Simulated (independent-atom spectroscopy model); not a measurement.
# Neutron scattering length density of YCoC

Material: YCoC, density 5.835 g/cm³ (from a DFT-relaxed cell). Computed from tabulated neutron scattering lengths and cross sections; absorption goes as the wavelength, and magnetic scattering is left out.

Wavelength 4 Å.

```
Scattering length density                                : 3.71 × 10⁻⁶ Å⁻²
Critical q                                               : 0.0137 Å⁻¹
Absorption coefficient                                   : 1.88 cm⁻¹
Incoherent coefficient                                   : 0.109 cm⁻¹
N × coherent cross section (no crystal structure)        : 0.305 cm⁻¹
1/e length, absorption and incoherent                    : 5.03 mm
X-ray scattering length density at Cu Kα (rₑNΣf₁, Henke) : 43.0 × 10⁻⁶ Å⁻²
```
